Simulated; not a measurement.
ZrSeS (P3m1) from a database of computed structures at its r2SCAN+rVV10 geometry, in a PAW code. One PBEsol run serves as the base. The settings are then varied one at a time, some on purpose to values that make no sense. Doubtful ones may also carry a cap on iterations. All numbers are computed, and spin polarisation is off unless an edit sets a moment.

Base input:
```yaml
crystal:
  lattice:
    - [3.7307705706, 0.0, 0.0]
    - [-1.8653852853, 3.2309420898, 0.0]
    - [0.0, 0.0, 6.0270398147]
  atoms:
    - { symbol: Zr, position: [0.6666666667, 0.3333333333, 0.0127782268] }
    - { symbol: Se, position: [0.3333333333, 0.6666666667, 0.7440943551] }
    - { symbol: S, position: [0.0, 0.0, 0.2431274281] }
kpoints:
  mp_grid: { grid: [6, 6, 4] }
hamiltonian:
  xc: pbesol
scf:
  occupations: { method: fixed }
  n_extra_bands: 4
output:
  forces: true
  stress: true
  eigenvalues: true
```

Base results:
```
Basis set: ecut = 420 eV, 1389 PW (Γ)
Symmetry: 6 space group operations
Space group: P3m1 (ITA 156)
k-points: 24 of 144 (time reversal used)
SCF converged after 7 iterations
Free energy (F): -10442.094579 eV
Fermi energy:    7.927442 eV
--- Forces (eV/Å), atoms counted from 1 ---
  atom   1  Zr      0.00000      0.00000      0.07591
  atom   2  Se      0.00000      0.00000      0.08335
  atom   3  S       0.00000      0.00000    -0.15928
--- Stress (GPa, compression-positive) ---
       -2.166779       0.000000       0.000000
        0.000000      -2.166779       0.000000
        0.000000       0.000000      -0.852254
  P = ⅓ Tr σ = -1.7286 GPa (-17.286 kbar)
```
The gap over this mesh is 0.537 eV.

Run as `dft run input.yaml --threads 4 --pin off --max-ram 4608MiB --backend cpu --events-out ev --progress --plain --runs-dir out`. Wall time 3.4 s on 4 threads of AMD EPYC (Zen 3), with other jobs on the host; peak host memory 0.43 GiB.

Q: What happens with this change?
```yaml
crystal:
  symmetry: { detect: false }
```

A: It converges in 7 iterations, as the base does, on 76 k points in place of 24. This key steers the way to the solution, not the solution: the results stay as they were.

Q: These lines are set or replaced. What follows?
```yaml
basis:
  ecutwfc: 200
```

A: 463 plane waves in place of 1389. The free energy moves by +1518 meV an atom, the mean stress by +0.27 GPa and the gap on the mesh by +0.028 eV (to 0.565). The basis is too small: these are errors of the cutoff.
Lines that differ from the base's log, and the results:
```
Warning: basis.ecutwfc = 200 eV is below the records' recommended 420 eV, and the density's cutoff is lower with it unless basis.ecutrho_ratio is high enough to keep the records' density cutoff: compare with a run at a higher cutoff
Basis set: ecut = 200 eV, 463 PW (Γ)
SCF converged after 7 iterations
Free energy (F): -10437.541573 eV
Fermi energy:    7.894843 eV
--- Forces (eV/Å), atoms counted from 1 ---
  atom   1  Zr      0.00000      0.00000      0.04304
  atom   2  Se      0.00000      0.00000      0.05349
  atom   3  S       0.00000      0.00000    -0.09638
--- Stress (GPa, compression-positive) ---
       -1.996316       0.000000       0.000000
        0.000000      -1.996316       0.000000
        0.000000       0.000000      -0.378773
  P = ⅓ Tr σ = -1.4571 GPa (-14.571 kbar)
--- Band table (eV; the first three rows and the last of 24) ---
  k-point 0: bands = […, 3.2094, 4.9590, 4.9590, 7.8289, 7.8948, 7.8948, 9.1061, 9.1061, 9.7780, 12.4097]
  k-point 1: bands = […, 3.6367, 4.9575, 4.9575, 6.8937, 7.8081, 7.8081, 9.0542, 9.0542, 9.9922, 12.5921]
  k-point 2: bands = […, 4.3050, 4.9700, 4.9700, 5.8806, 7.7296, 7.7296, 9.0175, 9.0175, 10.0664, 12.7857]
  k-point 23: bands = […, 4.0542, 4.2638, 4.5430, 5.6252, 5.9244, 5.9444, 9.8063, 10.1962, 10.3652, 12.8125]
```

Q: These lines are set or replaced. What follows?
```yaml
basis:
  ecutwfc: 900
```

A: 4475 plane waves in place of 1389. Energy, stress and gap stay within 1 meV an atom, 0.1 GPa and 0.005 eV of the base. The base cutoff was converged to that degree.

Q: What happens with this change?
```yaml
scf:
  mixing: { preconditioner: none }
```

A: It converges in 7 iterations, as the base does. The result is the base's, as it should be for a key that only affects how the solution is found.

Q: Predict the outcome of this edit.
```yaml
scf:
  max_iter: 51
basis:
  ecutrho_ratio: 2
```

A: The free energy moves by -1.4 meV an atom, the mean stress by +0.07 GPa and the gap on the mesh by 0.000 eV (to 0.537). 
```
Warning: basis.ecutrho_ratio = 2 (ecutrho = 840 eV) is below the records' recommended 1680 eV
SCF converged after 7 iterations
Free energy (F): -10442.098858 eV
Fermi energy:    7.927446 eV
--- Forces (eV/Å), atoms counted from 1 ---
  atom   1  Zr      0.00000      0.00000      0.07595
  atom   2  Se      0.00000      0.00000      0.08326
  atom   3  S       0.00000      0.00000    -0.15922
--- Stress (GPa, compression-positive) ---
       -2.093152       0.000000       0.000000
        0.000000      -2.093152       0.000000
        0.000000       0.000000      -0.777558
  P = ⅓ Tr σ = -1.6546 GPa (-16.546 kbar)
--- Band table (eV; the first three rows and the last of 24) ---
  k-point 0: bands = […, 3.2376, 4.9873, 4.9873, 7.8568, 7.9274, 7.9274, 9.1197, 9.1197, 9.7851, 12.4424]
  k-point 1: bands = […, 3.6703, 5.0069, 5.0069, 6.9145, 7.8472, 7.8472, 9.1034, 9.1034, 10.0351, 12.6422]
  k-point 2: bands = […, 4.3581, 5.0271, 5.0271, 5.8943, 7.7699, 7.7699, 9.0865, 9.0865, 10.1357, 12.8563]
  k-point 23: bands = […, 4.0791, 4.2712, 4.5920, 5.6300, 5.9574, 5.9788, 9.8370, 10.2317, 10.3969, 12.8538]
```

Q: Predict the outcome of this edit.
```yaml
kpoints:
  mp_grid: { grid: [3, 3, 3] }
```

A: The free energy moves by +75 meV an atom, the mean stress by +0.86 GPa and the gap on the mesh by +0.100 eV (to 0.636). The gap changes mostly because other points are sampled; a mesh that misses a band edge overestimates it. The mesh is too coarse.
```
k-points: 7 of 27 (time reversal used)
SCF converged after 7 iterations
Free energy (F): -10441.870273 eV
Fermi energy:    7.984221 eV
--- Forces (eV/Å), atoms counted from 1 ---
  atom   1  Zr      0.00000      0.00000      0.00317
  atom   2  Se      0.00000      0.00000      0.27758
  atom   3  S       0.00000      0.00000    -0.28087
--- Stress (GPa, compression-positive) ---
       -0.499767       0.000000       0.000000
        0.000000      -0.499767       0.000000
        0.000000       0.000000      -1.597649
  P = ⅓ Tr σ = -0.8657 GPa (-8.657 kbar)
--- Band table (eV; the first three rows and the last of 7) ---
  k-point 0: bands = […, 3.2513, 4.9958, 4.9958, 7.8981, 7.9842, 7.9842, 9.0821, 9.0821, 9.7406, 12.4452]
  k-point 1: bands = […, 3.9666, 5.0247, 5.0247, 6.4863, 7.8645, 7.8645, 9.0580, 9.0580, 10.0563, 12.7504]
  k-point 2: bands = […, 3.9808, 4.6388, 4.9676, 5.2699, 6.7218, 6.7960, 8.7682, 10.4379, 10.7246, 12.8019]
  k-point 6: bands = […, 4.0981, 4.3660, 4.4811, 5.8478, 5.8568, 5.9735, 9.7727, 10.2689, 10.4892, 12.6909]
```

Spin-orbit coupling is left out.
